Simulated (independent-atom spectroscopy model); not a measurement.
**X-ray reflectivity of Sc / WS₂ / NbN / WSe₂ / GaAs**

Calculated: specular X-ray reflectivity by Parratt recursion with Névot-Croce roughness and Henke factors; no beam divergence or background; θ is the grazing angle of incidence, not 2θ. Photon energy 10000 eV; layers from the top.

```csv
layer,density (g/cm³),thickness (nm),roughness of its top (nm)
Sc,2.64,14,0.4
WS₂,6.55,14.9,0.64
NbN,8.05,21.7,0.9
WSe₂,8.99,4.34,0.98
GaAs,5.32,substrate,0.75
```

(θ (°), log₁₀ R): (0.060, -0.01), (0.070, -0.02), (0.080, -0.02), (0.090, -0.02), (0.100, -0.03), (0.110, -0.03), (0.120, -0.04), (0.130, -0.04), (0.140, -0.05), (0.150, -0.05), (0.160, -0.06), (0.170, -0.07), (0.180, -0.08), (0.190, -0.10), (0.200, -0.13), (0.210, -0.17), (0.220, -0.22), (0.230, -0.30), (0.240, -0.38), (0.250, -0.40), (0.260, -0.35), (0.270, -0.32), (0.280, -0.34), (0.290, -0.48), (0.300, -0.96), (0.310, -1.02), (0.320, -0.65), (0.330, -0.75), (0.340, -1.15), (0.350, -1.18), (0.360, -1.09), (0.370, -1.24), (0.380, -1.66), (0.390, -2.39), (0.400, -3.03), (0.410, -3.42), (0.420, -3.89), (0.430, -2.66), (0.440, -2.33), (0.450, -2.37), (0.460, -2.78), (0.470, -3.53), (0.480, -2.68), (0.490, -2.29), (0.500, -2.20), (0.510, -2.28), (0.520, -2.42), (0.530, -2.37), (0.540, -2.20), (0.550, -2.10), (0.560, -2.13), (0.570, -2.31), (0.580, -2.68), (0.590, -3.36), (0.600, -3.86), (0.610, -3.38), (0.620, -3.31), (0.630, -3.65), (0.640, -5.12), (0.650, -3.99)

The reflectivity stays below one half from 0.23° on. Away from its ends the grid shows 8 minima deeper than 0.02 in log₁₀ R, and log₁₀ R is -4.0 at 0.65°.
